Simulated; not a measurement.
# Two-dimensional CrS3Si, first-principles data

CrS3Si:
```xyz
10
Lattice="5.8945 0.0000 0.0000 -2.9473 5.1048 0.0000 0.0000 0.0000 33.0000" Properties=species:S:1:pos:R:3 pbc="T T F"
Si     0.0000     0.0000    17.6071
Si     0.0000     0.0000    15.3929
Cr     0.0000     3.4032    16.5000
S      1.0536     1.8249    14.9403
S     -1.8936     3.2799    14.9403
S      0.8400     5.1048    14.9403
Cr     2.9473     1.7016    16.5000
S      1.8936     3.2799    18.0597
S     -1.0536     1.8249    18.0597
S     -0.8400     5.1048    18.0597
```
The run is spin-polarised; directions of the spins, atom by atom: 0 0 ↑ 0 0 0 ↓ 0 0 0.
Free-standing layer in the xy plane with vacuum along z and no interaction between images.

Method: PBE in a plane-wave PAW code. Lattice and atoms are relaxed at this level; other levels are named.

**Structure**

```yaml
In-plane lattice: a = 5.895 Å
distance_between_the_outermost_nuclei: 3.12 Å
```

**Electronic structure**

```yaml
band_gap: "1.57 eV (nearly direct: the direct gap is 1.59 eV)"
valence_band_maximum: at K
conduction_band_minimum: on the K–Γ line, 44 % of the way from K
Ionisation potential (Kohn–Sham): 6.05 eV
Electron affinity (Kohn–Sham): 4.47 eV
Electron effective mass, in the valley on the K–Γ line, 44 % of the way from K: 0.68 along x, 0.85 along y (mₑ)
Hole effective mass, in the valley at K: 1.3 mₑ
```

**Magnetism**

```yaml
magnetic_order: antiferromagnetic
net_moment: 0.00 μB per atom
```

Space group P-31m (CrSiTe3-type). The layer was typed in or built on a layer type; whether it exists free-standing was not checked. The PBE relaxation kept the symmetry of its start, as lowered by the spin order; its stability against distortions is not shown here. The final state is antiferromagnetic, chosen from 4 collinear starts compared on coarse meshes (ties went to the first, and starts can fall back to one state), not a proven ground state. No Hubbard U is applied. Point labels and valley counts follow the cell and symmetry of the run, lower than the named group.

Potentials: the later of the program's two PAW sets.
